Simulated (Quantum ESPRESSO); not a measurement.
Field gradients of SrCaS2 from PBE PAW (JTH datasets; density from pw.x of a modified build of Quantum ESPRESSO, gradients reconstructed from it by a script). The input of pw.x:

```
&CONTROL
  calculation = 'scf'
  prefix = 'x'
  pseudo_dir = './pseudo'
  outdir = './out'
  tprnfor = .true.
/
&SYSTEM
  ibrav = 0
  nat = 4
  ntyp = 3
  ecutwfc = 40
  ecutrho = 160
  occupations = 'fixed'
  nbnd = 20
/
&ELECTRONS
  conv_thr = 1e-11
/
ATOMIC_SPECIES
Sr 87.620 Sr.GGA_PBE-JTH.UPF
Ca 40.078 Ca.GGA_PBE-JTH.UPF
S 32.060 S.GGA_PBE-JTH.UPF
CELL_PARAMETERS angstrom
    4.215810700000     0.000000000000     0.000000000000
    0.000000000000     4.215810700000     0.000000000000
    0.000000000000     0.000000000000     5.782882000000
ATOMIC_POSITIONS crystal
Sr     0.000000000000     0.000000000000     0.000000000000
Ca     0.500000000000     0.500000000000     0.500000000000
S      0.000000000000     0.000000000000     0.500000000000
S      0.500000000000     0.500000000000     0.000000000000
K_POINTS automatic
6 6 4 0 0 0
```
The cell was made here from a computed Materials Project entry: strained by -2 % along the unique axis and by +1 % across it, atoms relaxed (PBE without dispersion, pw.x of Quantum ESPRESSO, symmetry kept). The parent is SrCaS2 in P4/mmm; whether this form has been observed was not checked. Stability against distortions was not tested.

Vzz is the sum of three terms, each taken along its main axis: the smooth valence density, the ions (nucleus and frozen core) with the augmentation charges of all other spheres, and the all-electron minus smooth density in the atom's own sphere. The split hangs on the datasets.  Cores are frozen. Against all-electron runs on small test molecules, this scheme's |Vzz| missed by −3 % on S. Sr, Ca had no test against all-electron runs.

```tsv
site	smooth valence density	ions and other spheres	own sphere	Vzz (a.u.)
Sr (atom 1)	-0.010	0.008	(withheld)	(withheld)
Ca (atom 2)	-0.023	0.023	(withheld)	(withheld)
S1 (atom 3)	-0.080	0.052	(withheld)	(withheld)
S2 (atom 4)	0.018	-0.007	(withheld)	(withheld)
```

Q: Fill in the missing entries.

A: 
- Sr (atom 1), own sphere: -0.259
- Sr (atom 1), Vzz (a.u.): -0.262
- Ca (atom 2), own sphere: -0.107
- Ca (atom 2), Vzz (a.u.): -0.107
- S1 (atom 3), own sphere: -0.335
- S1 (atom 3), Vzz (a.u.): -0.363
- S2 (atom 4), own sphere: 0.163
- S2 (atom 4), Vzz (a.u.): 0.174
